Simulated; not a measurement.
## Energy landscape of LaHO2

5 relaxations of LaHO2 ended in 5 distinct structures. Calculation: r2SCAN (plane waves to 500 eV, PAW, scalar-relativistic).

| # | space group | Pearson | type | E − E(lowest) (eV/atom) | V (Å³/atom) | gap (eV, no SOC) | runs ending here | spin order |
|---|---|---|---|---|---|---|---|---|
| 1 | Cmcm | oS16 | – | 0.000 | 13.86 | 2.90 | 1 | non-magnetic |
| 2 | R3m | hR8 | – | 0.504 | 14.60 | 3.90 | 1 | non-magnetic |
| 3 | Pmma | oP8 | – | 0.796 | 13.10 | 0.54 | 1 | non-magnetic |
| 4 | Cmcm | oS16 | – | 1.195 | 12.17 | 1.52 | 1 | non-magnetic |
| 5 | P6/mmm | hP8 | – | 1.81 | 30.04 | 0.00 | 1 | ferromagnetic |

Cmcm, oS16, non-magnetic is the lowest of the structures calculated here.

Space group Cmcm (No. 63); a = 3.444 Å, b = 17.538 Å, c = 3.672 Å, α = β = γ = 90.00°

```tsv
atom	site	symmetry	x	y	z
H	4c	m2m	0.0000	0.0127	0.2500
O	4c	m2m	0.0000	0.0676	0.2500
O	4c	m2m	0.0000	0.1986	0.7500
La	4c	m2m	0.0000	0.6635	0.2500
```
(The calculation used a cell of 8 atoms; values per cell refer to that cell.)

Each run could gain symmetry but not lose that of its start, so entries can be saddle points. Structure 5 isn't fully relaxed: in its ferromagnetic state an in-plane tension of about 0.4 GPa remains, so its volume is only approximate. All of these are generated cells (placed on structure types, drawn at random, substituted or restacked) that were not matched to a known phase here. Each structure is listed in the lowest spin state found for it. The real structure of this composition may not be among these, and whether this composition forms is not checked here. Energies are at zero temperature and pressure, without zero-point motion. Spin states reached: non-magnetic, ferromagnetic; non-magnetic ones ran without spin or lost their moments; spin orders were not searched systematically. The d or f electrons are treated with no Hubbard U. No dispersion correction is included, so spacings between layers, chains or molecules are soft and tend to come out too large.
